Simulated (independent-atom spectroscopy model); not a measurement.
## Neutron scattering length density of B₄C

Material: B₄C, density 2.52 g/cm³ (nominal value). Computed from tabulated neutron scattering lengths and cross sections; absorption goes as the wavelength, and magnetic scattering is left out.

Wavelength 1 Å.

* Scattering length density: 7.65 × 10⁻⁶ Å⁻²
* Absorption coefficient: 46.9 cm⁻¹
* Incoherent coefficient: 0.187 cm⁻¹
* N × coherent cross section (no crystal structure): 0.541 cm⁻¹
* 1/e length, absorption and incoherent: 0.213 mm
* X-ray scattering length density at Cu Kα (rₑNΣf₁, Henke): 20.2 × 10⁻⁶ Å⁻²
